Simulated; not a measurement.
Relaxed-ion elastic tensor of As (bcc (W type), Im-3m) in GPa (Voigt order), plane-wave PAW PBEsol; density 6.83 g/cm³, 18.21 Å³ per atom.

```
 131  72.3  72.3   0.0   0.0   0.0
72.3   131  72.3   0.0   0.0   0.0
72.3  72.3   131   0.0   0.0   0.0
 0.0   0.0   0.0  21.1   0.0   0.0
 0.0   0.0   0.0   0.0  21.1   0.0
 0.0   0.0   0.0   0.0   0.0  21.1
```

Is the crystal mechanically stable?

Yes: the smallest eigenvalue of C is 21.1 GPa.

Work out the Voigt, Reuss and Hill averages.

K_V = 91.9, K_R = 91.9, K_H = 91.9; G_V = 24.4, G_R = 23.8, G_H = 24.1 GPa.

Give Young's modulus, Poisson's ratio, Pugh's ratio and the universal anisotropy index.

E = 9KG/(3K + G) = 66.5 GPa; ν = 0.38; K/G = 3.81 (ductile by the Pugh limit of 1.75); A_U = 5G_V/G_R + K_V/K_R − 6 = 0.14.

Estimate the sound speeds and the Debye temperature.

v_l = √((K + 4G/3)/ρ) = 4260 m/s, v_t = √(G/ρ) = 1880 m/s, mean 2120 m/s; Θ = (h/k)(3n/4πV)^(1/3) v_m = 240 K.

Give the Zener ratio and Young's modulus along [100], [110] and [111].

A = 2C44/(C11 − C12) = 0.72; 1/E = S11 − 2(S11 − S12 − S44/2)Γ with Γ = 0, 1/4, 1/3 gives 79.8, 62.9, 58.7 GPa.

Solve the Christoffel equation for the three sound speeds along [100], [110], [111].

Eigenvalues of C_ijkl n_j n_l equal ρv². In km/s, slowest first: [100] 1.76, 1.76, 4.38; [110] 1.76, 2.08, 4.24; [111] 1.98, 1.98, 4.19.

A made-up cell: these elements were put on the sites of a structure type; neither database checked (COD, Materials Project) lists it. It is not the phase usual at ambient conditions (space group No. 166). The cell was relaxed with PBEsol under the symmetry of its start; whether a distortion lowers the energy is not shown. As this level gives no gap, shear constants depend on the k-mesh and smearing (Fermi–Dirac, 0.1 eV here).

Potentials: the earlier of the program's two PAW sets. The files were generated under PBE; for other functionals the program regenerates the frozen cores, and for LDA and PBEsol the local potential too.
